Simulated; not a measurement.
**Property card for TaN**

TaN:
```
TaN
1.0
    0.00000     2.19822     2.19822
    2.19822     0.00000     2.19822
    2.19822     2.19822     0.00000
N Ta
1 1
Direct
  0.00000   0.00000   0.00000
  0.50000   0.50000   0.50000
```

Space group Fm-3m (No. 225), rock salt (a metastable form: the ground state of TaN is hexagonal); conventional cell a = b = c = 4.3964 Å, α = β = γ = 90.00°.

Method: DFT-r²SCAN with PAW potentials. Structure relaxed to zero pressure with the same functional. Other levels are named where they apply.

**Cell and energy**

| Property | Value |
|---|---|
| Volume per atom | 10.62 Å³ |
| Density | 15.24 g/cm³ |
| Formation energy from the elements (no fitted shifts) | -0.95 eV/atom |

**Electronic structure**

| Quantity | Value |
|---|---|
| Electronic character | metallic (no gap) |
| Density of states at the Fermi level | 0.38 states/eV per atom (mean over ±0.08 eV) |
| Gap with spin–orbit coupling | none (metallic) |

**Mechanics**

| Quantity | Result |
|---|---|
| Bulk modulus (Birch–Murnaghan fit) | 3510 kbar |
| Pressure derivative B′ | 4.4 |
| Elastic constants (relaxed ions, GPa) | C11 = 762, C12 = 146, C44 = 56.7 |
| Mechanical stability | stable (all eigenvalues of C positive) |
| Hill bulk and shear moduli | 351 and 121 GPa |
| Young's modulus | 325 GPa |
| Poisson's ratio | 0.35 |
| Debye temperature from the elastic constants | 428 K |

**Phonons**

| Quantity | Result |
|---|---|
| Highest zone-centre frequency | 393 cm⁻¹ |
| Zone-centre stability | no imaginary mode at Γ |

**Charges**

| Item | Result |
|---|---|
| Bader charges | N -1.95, Ta +1.95 e |

The r²SCAN relaxation kept the symmetry of its start. No spin polarisation was allowed. As this level gives no gap, shear constants depend on the k-mesh and smearing (Fermi–Dirac, 0.1 eV here). As this level gives no gap, phonon frequencies hold no LO–TO term and depend on the k-mesh and smearing (Fermi–Dirac, 0.1 eV here). The references are the lowest solids computed at this level, not always the standard phases (solids in place of the gases). Spin–orbit coupling is left out wherever it is not named.

Potentials: the later of the program's two PAW sets.
